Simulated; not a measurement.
Be2Si:
```xyz
3
Lattice="2.4089 0.0000 0.0000 -1.2045 2.0862 0.0000 0.0000 0.0000 34.0000" Properties=species:S:1:pos:R:3 pbc="T T F"
Be     1.2045     0.6954    14.9838
Si     0.0000     0.0000    17.0000
Be     0.0000     1.3908    19.0162
```
Free-standing layer in the xy plane with vacuum along z and no interaction between images.

Relaxed with PBE. Special points in fractions of this cell's reciprocal vectors: Γ (0.000, 0.000, 0.000); M (0.500, 0.000, 0.000); K (0.333, 0.333, 0.000).

Task: List the band energies nearest the Fermi level at these points for PBE (plane waves, PAW).

Result: In eV from the Fermi level; about four levels below and three above (degenerate sets whole), none deeper than 8.9 eV; … stands for higher levels left out; points with the same levels are listed once.

```csv
k,below,above
Γ,-5.23 -3.01,0.98 4.08 …
M,-7.26 -6.42 -2.99 -1.44,1.68 2.73 …
K,-4.72 -4.72 -3.31 -0.87,0.69 0.69 …
```

Space group P-3m1 (1T M2X-type). The layer was typed in or built on a layer type; whether it exists free-standing was not checked. The cell was relaxed with PBE under the symmetry of its start; whether a distortion lowers the energy is not shown.

Potentials: the later of the program's two PAW sets.
